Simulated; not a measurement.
CeO2 (fluorite), relaxed with PBEsol (plane waves, PAW): a = b = c = 5.3981 Å, α = β = γ = 90.00°.

| Item | Value |
|---|---|
| gap (eV) | 1.98 |
| ΔH_f (eV/atom) | -3.46 |
| B₀ by P(V) fit (GPa) | 192 |
| K_Hill (GPa) | 192 |
| G_Hill (GPa) | 80.1 |
| ε∞ | 7.77 |
| ε0 | 28.6 |
| highest Γ mode, no LO–TO term (cm⁻¹) | 434 |
| electron conductivity mass (mₑ) | 3.1 |
| Θ_D (K) | 469 |

The same phase is relaxed and computed with LDA in the same code. What are the cell and these values now?

a = b = c = 5.359 Å, α = β = γ = 90.00°.

- gap (eV): 2.02
- ΔH_f (eV/atom): -3.58
- B₀ by P(V) fit (GPa): 206
- K_Hill (GPa): 206
- G_Hill (GPa): 87.9
- ε∞: 7.72
- ε0: 26.7
- highest Γ mode, no LO–TO term (cm⁻¹): 447
- electron conductivity mass (mₑ): 3.0
- Θ_D (K): 490

The 4f shell is in the valence; in CeO2 it is formally empty (Ce⁴⁺), and the oxide is a closed-shell insulator. All cells were relaxed under the symmetry of their starts (and spin orders); stability against distortions was not tested throughout. Rows with no word on spin ran without spin polarisation. No Hubbard U is applied. Spin–orbit coupling is left out wherever it is not named.

Potentials: the later of the program's two PAW sets.

The program is a plane-wave DFT code.

Formation energies count from the lowest solids of the elements computed at the same level, not from gases.
